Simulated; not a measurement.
**Pa: reading a single point**

```yaml
crystal:
  lattice:
    - [1.67048, 2.89336, 0.00000]
    - [-1.67048, 2.89336, 0.00000]
    - [0.00000, 0.00000, 10.81918]
  atoms:
    - { symbol: Pa, position: [0.00000, 0.00000, 0.00000] }
    - { symbol: Pa, position: [0.00000, 0.00000, 0.50000] }
    - { symbol: Pa, position: [0.33333, 0.33333, 0.75000] }
    - { symbol: Pa, position: [0.66667, 0.66667, 0.25000] }
```

The numbers come from plane-wave PAW DFT: r2SCAN, no spin polarisation, 500 eV, 9×9×3 Γ-centred k points, methfessel-paxton occupations (width 0.0162 eV). Nothing was relaxed.

(1) Describe some of the short contacts.

(2) What does the stress say?

(3) What happens at the Fermi level?

Origin: a known structure type with other elements, at an estimated volume, so it need not be a known compound. Caveats: many states at the Fermi level without spin polarisation, so a magnetic state may lie lower.

## Answers

(1) Pa–Pa at 3.32 Å: least valence density 0.17 e/Å³ and ELF 0.31 there. These are pseudo-fields; inside the PAW spheres they differ from the all-electron ones.

(2) The pressure is -3.5 GPa (compression positive), so with the atoms held at these fractions the cell would first shrink. The principal stresses -7.1, -7.1, 3.7 GPa differ, so its shape would change too.

(3) It is a metal, with about 7.7 states/eV a cell as the mean within 0.25 eV of the Fermi level, mostly Pa f (67 %) and Pa d (26 %).

Cost: the run behind this (4 atoms in its input) took 50 s (wall time) on one thread (processor not recorded). The program was a development build.
